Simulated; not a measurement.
hypothetical Ru (diamond)

Space group Fd-3m, origin choice 1 (No. 227); a = 5.455 Å, b = 5.455 Å, c = 5.455 Å, α = 90.00°, β = 90.00°, γ = 90.00°

```json
[
 {"atom": "Ru", "site": "8a", "symmetry": "-43m", "x": "0.0000", "y": "0.0000", "z": "0.0000"}
]
```
(The calculation used a cell of 2 atoms; values per cell refer to that cell.)

Trigonal deformation path: ratio = (stretch along [111]) / (stretch normal to [111]), with the cubic cell at 1. The volume and, as far as symmetry lets them, the atoms relax at each ratio.

These are PBE (plane waves to 420 eV, PAW, scalar-relativistic) values and carry that method's errors. E is the zero-smearing estimate. Some relaxations began with atoms very close together and may have settled on another branch. Meshes differ from point to point; differences under 0.01 eV/atom mean nothing. k meshes: 14×14×14, 15×15×15, 16×16×16. Ru is run without spin polarisation. Ru was placed on the diamond prototype; in this space group it isn't among the measured cells at hand, so it is a hypothetical phase, unless it forms under other conditions; the measured ambient cells at hand have space group No. 194. Ru was relaxed with its symmetry unable to fall. ΔE is measured from the cubic cell at ratio 1.

Question: Give the computed ΔE (eV/atom) and V (Å³/atom) at ratio = 0.440, 0.500, 0.554, 0.611, 1.011, 1.126.

Answer: 
| ratio | ΔE (eV/atom) | V (Å³/atom) |
|---|---|---|
| 0.440 | -0.44 | 14.50 |
| 0.500 | -0.56 | 14.23 |
| 0.554 | -0.49 | 14.73 |
| 0.611 | -0.46 | 15.16 |
| 1.011 | 0.00 | 20.28 |
| 1.126 | 0.01 | 20.10 |

(Under strain, the slope of the energy per volume gives the stress and its curvature an elastic modulus.)
